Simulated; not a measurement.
Input:

Input:
```yaml
crystal:
  lattice:
    - [4.9195090952, 0.0, 0.0]
    - [0.0, 4.9195090952, 0.0]
    - [0.0, 0.0, 4.9195090952]
  atoms:
    - { symbol: Ga, position: [0.0928150546, 0.0928150546, 0.0928150546] }
    - { symbol: Ga, position: [0.4071849454, 0.9071849454, 0.5928150546] }
    - { symbol: Ga, position: [0.5928150546, 0.4071849454, 0.9071849454] }
    - { symbol: Ga, position: [0.9071849454, 0.5928150546, 0.4071849454] }
    - { symbol: Pt, position: [0.3989123836, 0.3989123836, 0.3989123836] }
    - { symbol: Pt, position: [0.1010876164, 0.6010876164, 0.8989123836] }
    - { symbol: Pt, position: [0.8989123836, 0.1010876164, 0.6010876164] }
    - { symbol: Pt, position: [0.6010876164, 0.8989123836, 0.1010876164] }
kpoints:
  mp_grid: { grid: [8, 8, 8] }
  band_path:
    path:
      - [[0.0, 0.0, 0.0], [0.0, 0.5, 0.0], [0.5, 0.5, 0.0], [0.0, 0.0, 0.0], [0.5, 0.5, 0.5], [0.0, 0.5, 0.0]]  # Γ-X-M-Γ-R-X
      - [[0.5, 0.5, 0.5], [0.5, 0.5, 0.0], [0.5, 0.0, 0.0]]  # R-M-X_1
    npoints: 16
hamiltonian:
  xc: r2scan
  pseudopotentials: { kind: paw }
scf:
  n_extra_bands: 16
  convergence: { dr2_threshold: 0.0000000001 }
  occupations: { method: gaussian, width: 0.1 }
checkpoint: { write: metal.run }
output:
  forces: true
  stress: true
  eigenvalues: true
  cutoff_correction: 700 eV
  dos:
    e_range: [-15.0, 12.0]
    de: 0.05
    nscf_kmesh: { grid: [13, 13, 13] }
    projected: { site_lists: { cell: [Ga, Pt] } }
```

Output (shortened):

```
Pseudopotential: Ga, paw, valence charge 13
Pseudopotential: Pt, paw, valence charge 18
Functional definition: r2SCAN
Crystal: 8 atoms, lattice volume = 119.060 Å³
Basis set: ecut = 500 eV, 2969 PW (Γ), exchange–correlation on 144×144×144 points (64 copies of the dense FFT grid, shifted against one another)
Bands: 78, of which v1, the nominal top of the filled ones, is band 62 counted from 1 (61 counted from 0)
Symmetry: 12 space group operations
Space group: P213 (ITA 198), of the structure as read, at distance tolerance 4.9e-5 Å
k-points: 45 of 512 (time reversal used)
SCF iter   1: F=—  HF=-65313.615873 eV  |F-HF|=—  |Δ(HF+E_count)|=         —  Δρ=1.41e-2  dr2=1.80e-1  dr2_τ=5.21e-2  ethr=1.77e-3  ⟨swp⟩=5.2  Hψ=12113  notcnv=0  defer=84
preconditioner: auto → Kerker (q_TF=auto, 2.747 Å⁻¹)
SCF iter   2: F=—  HF=-65313.631849 eV  |F-HF|=—  |Δ(HF+E_count)|=   1.60e-2  Δρ=5.69e-3  dr2=2.99e-2  dr2_τ=3.23e-3  ethr=1.45e-4  ⟨swp⟩=2.0  Hψ=6458  notcnv=0  defer=395
SCF iter   3: F=—  HF=-65313.632551 eV  |F-HF|=—  |Δ(HF+E_count)|=   7.02e-4  Δρ=2.74e-3  dr2=4.19e-3  dr2_τ=3.25e-4  ethr=2.41e-5  ⟨swp⟩=2.0  Hψ=4110  notcnv=0  defer=395
SCF iter   4: F=—  HF=-65313.633023 eV  |F-HF|=—  |Δ(HF+E_count)|=   4.72e-4  Δρ=8.67e-4  dr2=7.01e-4  dr2_τ=3.80e-5  ethr=3.38e-6  ⟨swp⟩=2.0  Hψ=4244  notcnv=0  defer=395
SCF iter   5: F=—  HF=-65313.633258 eV  |F-HF|=—  |Δ(HF+E_count)|=   2.35e-4  Δρ=2.78e-4  dr2=9.95e-5  dr2_τ=2.47e-6  ethr=5.65e-7  ⟨swp⟩=2.0  Hψ=5392  notcnv=0  defer=395
SCF iter   6: F=—  HF=-65313.633345 eV  |F-HF|=—  |Δ(HF+E_count)|=   8.63e-5  Δρ=7.50e-5  dr2=4.17e-6  dr2_τ=4.70e-7  ethr=8.03e-8  ⟨swp⟩=2.2  Hψ=5801  notcnv=0  defer=395
SCF iter   7: F=—  HF=-65313.633348 eV  |F-HF|=—  |Δ(HF+E_count)|=   3.52e-6  Δρ=2.72e-5  dr2=9.79e-7  dr2_τ=3.06e-8  ethr=3.36e-9  ⟨swp⟩=2.0  Hψ=5376  notcnv=0  defer=395
SCF iter   8: F=—  HF=-65313.633349 eV  |F-HF|=—  |Δ(HF+E_count)|=   7.02e-7  Δρ=7.43e-6  dr2=7.39e-8  dr2_τ=6.26e-9  ethr=7.90e-10  ⟨swp⟩=2.0  Hψ=4450  notcnv=0  defer=395
SCF iter  11: F=-65313.633349 eV  HF=-65313.633349 eV  |F-HF|=4.37e-11  |Δ(HF+E_count)|=  1.24e-10  Δρ=1.35e-7  dr2=2.22e-11  dr2_τ=1.06e-12  ethr=1.00e-12  ⟨swp⟩=8.9  Hψ=16124  notcnv=0
SCF 1 converged in 11 iterations: F = -65313.633349 eV  dr2 = 2.22e-11
NSCF: frozen V_eff on 114 k-points
NSCF: frozen V_eff on 119 k-points
SCF converged after 11 iterations
Free energy (F): -65313.633349 eV
Harris-Foulkes:  -65313.633349 eV  (|F-HF|=4.37e-11)
Internal energy: -65313.624484 eV  (E = F + TS)
E sigma→0 (E₀):  -65313.628916 eV
Entropy (-TS):   -0.008865 eV (-1.108 meV/atom)
Estimated correction to a cutoff of 700 eV: -0.010938 eV
Fermi energy:    18.296361 eV
--- Per-component energies (eV) ---
  E_band       = -689.602009
  E_kinetic    = 3021.898914
  E_local      = -12666.915714  (includes V_loc(G=0)·N_el)
  E_nonlocal   = 2520.257212
  E_hartree    = 5418.119675
  E_xc         = -1253.888784
  E_vxc        = -1596.437992  (∫ρ·V_xc dr)
  E_paw        = -45943.556220  (= ΣΔE_a)
  E_vpaw       = -2905.110404  (= ΣTr[D̂ρ^β])
  E_aug_tail   = 0.000446  (compensation charges beyond the density's cutoff)
  E_vtau       = 100.466524  (kinetic-family band-sum trace: ∫τ·v_τ [+ j·A + Jᵃ·Aᵃ] dr)
  E_ewald      = -16406.001755
  E_core_change = -3.538257  (= ΣΔE_core)
  E_smearing   = -0.008865  (= −TS)
  E_closure    = 0.000000  (closes the sum)
  Σ components = -65313.633349   (vs F -65313.633349, Δ=0.00e0)
  [band-id]    e_kinetic+e_local+e_nonlocal+2·e_hartree+e_vxc+e_vpaw+e_augmentation_tail+e_vtau = -689.601664   (vs E_band -689.602009, Δ=3.45e-4)
--- Forces (eV/Å), atoms counted from 1 ---
  atom   1  Ga     0.00114189     0.00114189     0.00114189
  atom   2  Ga    -0.00114189    -0.00114189     0.00114189
  atom   3  Ga     0.00114189    -0.00114189    -0.00114189
  atom   4  Ga    -0.00114189     0.00114189    -0.00114189
  atom   5  Pt    -0.00027115    -0.00027115    -0.00027115
  atom   6  Pt     0.00027115     0.00027115    -0.00027115
  atom   7  Pt    -0.00027115     0.00027115     0.00027115
  atom   8  Pt     0.00027115    -0.00027115     0.00027115
  max |Σ_I F_I| component: 1.02e-16 eV/Å
--- Stress (GPa, compression-positive) ---
       -0.007545       0.000000       0.000000
        0.000000      -0.007545       0.000000
        0.000000       0.000000      -0.007545
  P = ⅓ Tr σ = -0.0075 GPa (-0.075 kbar)
--- Band table (eV; the first three rows and the last of 45) ---
  k-point 0: bands = ["-82.3756", "-82.3688", "-82.3688", "-82.3688", "-36.0839", "-36.0839", "-36.0839", "-36.0434", "-36.0434", "-36.0434", "-36.0220", "-35.9916", "-35.9916", "-35.9662", "-35.9662", "-35.9662", "2.6899", "2.6899", "2.6899", "2.7057", …
  k-point 1: bands = ["-82.3754", "-82.3696", "-82.3688", "-82.3683", "-36.0894", "-36.0848", "-36.0765", "-36.0522", "-36.0457", "-36.0321", "-36.0235", "-35.9908", "-35.9894", "-35.9678", "-35.9677", "-35.9656", "2.6813", "2.6852", "2.6940", "2.7044", …
  k-point 2: bands = ["-82.3749", "-82.3706", "-82.3686", "-82.3681", "-36.0926", "-36.0872", "-36.0687", "-36.0566", "-36.0513", "-36.0281", "-36.0196", "-35.9892", "-35.9841", "-35.9718", "-35.9703", "-35.9664", "2.6710", "2.6815", "2.6958", "2.7032", …
  k-point 44: bands = ["-82.3705", "-82.3705", "-82.3705", "-82.3705", "-36.0821", "-36.0821", "-36.0821", "-36.0821", "-36.0219", "-36.0219", "-36.0219", "-36.0219", "-35.9679", "-35.9679", "-35.9679", "-35.9679", "2.6968", "2.6968", "2.6968", "2.6968", …
```

Cost: about 5 core-minutes (a rough figure) on shared cores.

Space group P2_13. The first step of the workflow began from a Materials Project structure, measured or hypothetical; the Crystallography Open Database copy checked does not list it. The cell is GaPt in the FeSi (B20) structure type. Its standing as an ambient phase is unchecked. Symmetry was held in the r²SCAN relaxation; its stability against distortions is not shown here. The run is not spin-polarised. Scalar-relativistic: spin–orbit coupling is off unless named, which matters more the heavier the elements.

Potentials: the later of the program's two PAW sets.

The program is a plane-wave DFT code.
